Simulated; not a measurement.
BeAu:
```
BeAu
1.0
    4.65889     0.00000     0.00000
    0.00000     4.65889     0.00000
    0.00000     0.00000     4.65889
Be Au
4 4
Direct
  0.15431   0.34569   0.65431
  0.34569   0.65431   0.15431
  0.65431   0.15431   0.34569
  0.84569   0.84569   0.84569
  0.84705   0.65295   0.34705
  0.65295   0.34705   0.84705
  0.34705   0.84705   0.65295
  0.15295   0.15295   0.15295
```

Relaxed with PBEsol. Special points in fractions of this cell's reciprocal vectors: Γ (0.000, 0.000, 0.000); X (0.000, 0.500, 0.000); M (0.500, 0.500, 0.000); R (0.500, 0.500, 0.500); X1 (0.500, 0.000, 0.000).

### Question
List the band energies nearest the Fermi level at these points for PBEsol with spin–orbit coupling in a plane-wave PAW code.

### Answer
In eV from the Fermi level; about four levels below and three above (degenerate sets whole), none deeper than 8.9 eV; points with the same levels are listed once.

```csv
k,below,above
Γ,-0.39 -0.39 -0.39 -0.39,4.28 4.28 4.28 4.28
X,-0.59 -0.59 -0.42 -0.42,1.00 1.00 1.12 1.12
M,-3.32 -3.32 -3.32 -3.32,0.19 0.19 0.19 0.19
R,-1.58 -1.58 -1.58 -1.58 -1.58 -1.58,6.67 6.67 6.88 6.88 6.88 6.88 6.88 6.88
```

Space group P2_13. The first step of the workflow began from a Materials Project structure, measured or hypothetical; the Crystallography Open Database files this formula in space group No. 198, but the cells were not matched. Whether it is the stable phase at ambient conditions was not checked. The cell was relaxed with PBEsol under the symmetry of its start; its stability against distortions is not shown here.

Potentials: the later of the program's two PAW sets.
